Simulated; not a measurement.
A run. Input:

Input:
```yaml
crystal:
  lattice:
    - [3.8198669414, 0.0, 0.0]
    - [0.0, 3.8198669414, 0.0]
    - [0.0, 0.0, 3.8198669414]
  atoms:
    - { symbol: Nb, position: [0.0, 0.0, 0.0] }
    - { symbol: Rh, position: [0.0, 0.5, 0.5] }
    - { symbol: Rh, position: [0.5, 0.0, 0.5] }
    - { symbol: Rh, position: [0.5, 0.5, 0.0] }
kpoints:
  mp_grid: { grid: [11, 11, 11] }
  band_path:
    path:
      - [[0.0, 0.0, 0.0], [0.0, 0.5, 0.0], [0.5, 0.5, 0.0], [0.0, 0.0, 0.0], [0.5, 0.5, 0.5], [0.0, 0.5, 0.0]]  # Γ-X-M-Γ-R-X
      - [[0.5, 0.5, 0.5], [0.5, 0.5, 0.0]]  # R-M
    npoints: 18
basis: { xc_grid: 2 }
hamiltonian:
  xc: lda
  pseudopotentials: { kind: paw }
scf:
  n_extra_bands: 8
  convergence: { dr2_threshold: 0.0000000001 }
  occupations: { method: gaussian, width: 0.1 }
checkpoint: { write: metal.run }
output:
  forces: true
  stress: true
  eigenvalues: true
  cutoff_correction: 700 eV
  dos:
    e_range: [-15.0, 12.0]
    de: 0.05
    nscf_kmesh: { grid: [16, 16, 16] }
    projected: { site_lists: { cell: [Nb, Rh] } }
```

Output (shortened):

```
Pseudopotential: Nb, paw, valence charge 13
Pseudopotential: Rh, paw, valence charge 17
Functional definition: SPW92
Crystal: 4 atoms, lattice volume = 55.737 Å³
Basis set: ecut = 420 eV, 1045 PW (Γ), exchange–correlation on 54×54×54 points (8 copies of the dense FFT grid, shifted against one another)
Bands: 40, of which v1, the nominal top of the filled ones, is band 32 counted from 1 (31 counted from 0)
Symmetry: 48 space group operations
Space group: Pm-3m (ITA 221), of the structure as read, at distance tolerance 3.8e-5 Å
k-points: 56 of 1331
SCF iter   1: F=—  HF=-23280.777517 eV  |F-HF|=—  |Δ(HF+E_count)|=         —  Δρ=9.85e-3  dr2=3.95e-2  ethr=1.77e-3  ⟨swp⟩=5.6  Hψ=7858  notcnv=0
preconditioner: auto → Kerker (q_TF=auto, 2.792 Å⁻¹)
SCF iter   2: F=—  HF=-23280.773456 eV  |F-HF|=—  |Δ(HF+E_count)|=   4.06e-3  Δρ=4.80e-3  dr2=7.48e-3  ethr=6.17e-5  ⟨swp⟩=1.8  Hψ=3036  notcnv=0
SCF iter   3: F=—  HF=-23280.771827 eV  |F-HF|=—  |Δ(HF+E_count)|=   1.63e-3  Δρ=6.82e-4  dr2=5.84e-5  ethr=1.17e-5  ⟨swp⟩=2.0  Hψ=2740  notcnv=0
SCF iter   4: F=—  HF=-23280.771818 eV  |F-HF|=—  |Δ(HF+E_count)|=   8.73e-6  Δρ=7.85e-5  dr2=1.83e-6  ethr=9.13e-8  ⟨swp⟩=2.2  Hψ=3581  notcnv=0
SCF iter   5: F=—  HF=-23280.771819 eV  |F-HF|=—  |Δ(HF+E_count)|=   1.19e-6  Δρ=2.25e-5  dr2=1.53e-7  ethr=2.86e-9  ⟨swp⟩=2.1  Hψ=3357  notcnv=0
SCF iter   6: F=—  HF=-23280.771819 eV  |F-HF|=—  |Δ(HF+E_count)|=   3.62e-8  Δρ=4.16e-6  dr2=6.69e-9  ethr=2.40e-10  ⟨swp⟩=2.3  Hψ=3087  notcnv=0
SCF iter   7: F=—  HF=-23280.771819 eV  |F-HF|=—  |Δ(HF+E_count)|=   1.39e-9  Δρ=1.27e-6  dr2=9.10e-10  ethr=1.04e-11  ⟨swp⟩=2.0  Hψ=2838  notcnv=0
SCF iter   8: F=-23280.771819 eV  HF=-23280.771819 eV  |F-HF|=2.91e-11  |Δ(HF+E_count)|=  1.60e-10  Δρ=3.04e-7  dr2=4.15e-11  ethr=1.00e-12  ⟨swp⟩=6.1  Hψ=9671  notcnv=0
SCF 1 converged in 8 iterations: F = -23280.771819 eV  dr2 = 4.15e-11
NSCF: frozen V_eff on 110 k-points
NSCF: frozen V_eff on 165 k-points
SCF converged after 8 iterations
Free energy (F): -23280.771819 eV
Harris-Foulkes:  -23280.771819 eV  (|F-HF|=2.91e-11)
Internal energy: -23280.761625 eV  (E = F + TS)
E sigma→0 (E₀):  -23280.766722 eV
Entropy (-TS):   -0.010194 eV (-2.549 meV/atom)
Estimated correction to a cutoff of 700 eV: -0.005962 eV
Fermi energy:    22.399054 eV
--- Per-component energies (eV) ---
  E_band       = -275.130410
  E_kinetic    = 2123.371223
  E_local      = -5408.552710  (includes V_loc(G=0)·N_el)
  E_nonlocal   = 1202.554212
  E_hartree    = 1896.678902
  E_xc         = -840.616045
  E_vxc        = -1052.775467  (∫ρ·V_xc dr)
  E_paw        = -13356.379804  (= ΣΔE_a)
  E_vpaw       = -933.088018  (= ΣTr[D̂ρ^β])
  E_aug_tail   = 0.002274  (compensation charges beyond the density's cutoff)
  E_ewald      = -8900.112817
  E_core_change = 2.293141  (= ΣΔE_core)
  E_smearing   = -0.010194  (= −TS)
  E_closure    =  0.000000  (closes the sum)
  Σ components = -23280.771819   (vs F -23280.771819, Δ=0.00e0)
  [band-id]    e_kinetic+e_local+e_nonlocal+2·e_hartree+e_vxc+e_vpaw+e_augmentation_tail = -275.130683   (vs E_band -275.130410, Δ=-2.73e-4)
--- Forces (eV/Å), atoms counted from 1 ---
  atom   1  Nb     0.00000000     0.00000000     0.00000000
  atom   2  Rh     0.00000000     0.00000000     0.00000000
  atom   3  Rh     0.00000000     0.00000000     0.00000000
  atom   4  Rh     0.00000000     0.00000000     0.00000000
  max |Σ_I F_I| component: 0.0 eV/Å
--- Stress (GPa, compression-positive) ---
       -0.000228       0.000000       0.000000
        0.000000      -0.000228       0.000000
        0.000000       0.000000      -0.000228
  P = ⅓ Tr σ = -0.0002 GPa (-0.002 kbar)
--- Band table (eV; the first three rows and the last of 56) ---
  k-point 0: bands = ["-56.1596", "-56.0507", "-56.0507", "-32.7974", "-24.3193", "-24.3193", "-24.3193", "-24.0549", "-24.0549", "-24.0549", "-23.8167", "-23.8167", "-23.8167", "-8.9065", "-8.9065", "-8.9065", "14.5655", "15.9666", "15.9666", "16.3246", …
  k-point 1: bands = ["-56.1576", "-56.0527", "-56.0507", "-32.7977", "-24.3136", "-24.3136", "-24.3098", "-24.0566", "-24.0566", "-24.0556", "-23.8263", "-23.8207", "-23.8207", "-8.9143", "-8.9082", "-8.9082", "14.6841", "16.0469", "16.0547", "16.3971", …
  k-point 2: bands = ["-56.1519", "-56.0583", "-56.0506", "-32.7984", "-24.2972", "-24.2972", "-24.2822", "-24.0621", "-24.0621", "-24.0573", "-23.8540", "-23.8318", "-23.8318", "-8.9351", "-8.9127", "-8.9127", "15.0285", "16.2708", "16.3085", "16.6062", …
  k-point 55: bands = ["-56.0878", "-56.0856", "-56.0856", "-32.7922", "-24.4029", "-24.3154", "-24.3154", "-24.3152", "-23.8943", "-23.8943", "-23.8928", "-23.7995", "-23.7995", "-8.9436", "-8.9406", "-8.9406", "16.3364", "16.3718", "16.3718", "16.6475", …
```

Cost: about 30 core-seconds (a rough figure) on shared cores.

The first step of the workflow began from a Materials Project structure, measured or hypothetical; the Crystallography Open Database files this formula in space group No. 221, but the cells were not matched. Whether it is the stable phase at ambient conditions was not checked. Symmetry was held in the LDA relaxation; of distortions, only those at the zone centre were tested. The run is not spin-polarised. Spin–orbit coupling is left out wherever it is not named.

Potentials: the later of the program's two PAW sets.

The program is a plane-wave DFT code.
